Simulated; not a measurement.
# Relaxing a structure of NiO

The start is a generated cell, NiO placed in the rocksalt structure type. The structure is fully relaxed (lattice and positions, P = 0) with PBEsol (plane waves to 420 eV, PAW, scalar-relativistic). The first steps use a coarse 10×10×10 k-mesh.

Initial structure:
```
CELL_PARAMETERS angstrom
      0.00000     2.01011     2.01011
      2.01011     0.00000     2.01011
      2.01011     2.01011     0.00000
ATOMIC_POSITIONS crystal
  O  0.00000 0.00000 0.00000
  Ni 0.50000 0.50000 0.50000
```
Spin-polarised start, with parallel moments on Ni.

| Item | Value |
|---|---|
| Initial pressure | +18 GPa (positive: the cell is compressed) |
| Outcome | The space group stays Fm-3m (No. 225) (the run could not lower it); the end is rock salt type, with 2 atoms in the primitive magnetic cell |
| Energy released | 0.03 eV/atom |
| Shortest distances (start → end) | The closest pairs of elements (up to four, under 3.6 Å), start → end: Ni–O 2.01 → 2.06 Å; O–O 2.84 → 2.91 Å; Ni–Ni 2.84 → 2.91 Å |
| Band gap at the end | no gap (metallic) |
| Moments at the end | net 0.63 μB/atom, ferromagnetic |
| Optimiser moves | 8 |

It ends as:

Space group Fm-3m (No. 225); a = 4.1157 Å, b = 4.1157 Å, c = 4.1157 Å, α = 90.00°, β = 90.00°, γ = 90.00°

```csv
atom,site,symmetry,x,y,z
O,4a,m-3m,0.0000,0.0000,0.0000
Ni,4b,m-3m,0.5000,0.5000,0.5000
```
(The calculation used a cell of 2 atoms; values per cell refer to that cell.)

Final values are on a 19×19×19 k-mesh of the relaxed cell. Spin state reached: ferromagnetic (net 0.63 μB/atom), from parallel starting moments; other spin orders were not run from this start. Real NiO is an antiferromagnetic insulator. The d or f electrons are treated with no Hubbard U. A magnetic insulating state can be missed without it.

The run could not lose the symmetry of its start; a randomly shaken copy of 2 atoms returns to this structure.

All atoms sit on sites fixed by symmetry, so only the cell could relax.
